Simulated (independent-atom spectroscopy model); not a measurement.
Simulated ion backscattering from a thin film (Rutherford cross sections with L'Ecuyer screening, mean atomic weights, no energy loss or resonances); ideal resolution, and atoms about as light as the ion give no peak. Conditions: 2 MeV ⁴He ions, scattering angle 160°.

Question: Which composition gives this spectrum?

```
energy (keV)  relative intensity
        1675                14.1
        1857               100.0
```

In this model the signal per atom, relative to the largest, is 0.211 for the peak at 1675, 1.00 for the peak at 1857.

A. Sr₂Bi₃
B. Sr₅Bi₃
C. Sr₂Bi
D. SrBi₃

Answer: A. Assignments: 1675 Sr, 1857 Bi. Intensity over signal per atom gives Sr 14.1/0.211 ≈ 67, Bi 100.0/1.00 ≈ 100, in the ratio 2 : 3.
